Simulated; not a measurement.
# TaRu3 at 8 GPa (stress–strain coefficients): relaxed-ion elastic tensor

Method: DFT PBEsol, scalar-relativistic, plane waves, PAW. Cutoff 420 eV, 12×12×12 k-points (Γ-centred), Fermi-Dirac smearing of 0.15 eV. No spin polarisation.

The cell, relaxed at 8 GPa:
```
Ta Ru
1.0
     3.82490    0.00000    0.00000
     0.00000    3.82490    0.00000
     0.00000    0.00000    3.82490
Ta Ru
1 3
Direct
  0.50000 0.50000 0.50000
  0.50000 0.00000 0.00000
  0.00000 0.50000 0.00000
  0.00000 0.00000 0.50000
```

In a metal, frequencies and elastic constants depend on the k mesh and the smearing, soft modes and shear constants most. Spin–orbit coupling is left out, which can shift energies with elements as heavy as these. Other phases may be more stable at this pressure.

(1) Give the relaxed-ion elastic constants (GPa, Voigt order xx yy zz yz xz xy, on the axes of the cell above).

(2) Is the crystal stable against homogeneous strain?

(3) And the moduli of a polycrystal (Hill averages)?

## Answers

(1)
```
469.1 271.0 271.0   0.0   0.0   0.0
271.0 469.1 271.0   0.0   0.0   0.0
271.0 271.0 469.1   0.0   0.0   0.0
  0.0   0.0   0.0 206.0   0.0   0.0
  0.0   0.0   0.0   0.0 206.0   0.0
  0.0   0.0   0.0   0.0   0.0 206.0
```

(2) Yes: the least eigenvalue of the tensor is 198.1 GPa.

(3) B = 337 GPa, G = 154 GPa, E = 400 GPa, ν = 0.30.

Whether TaRu3 exists in this form wasn't checked.

Cost: 1 run of about 1.7 core-minutes, on Intel Xeon Processor @ 2.70GHz (shared hosts).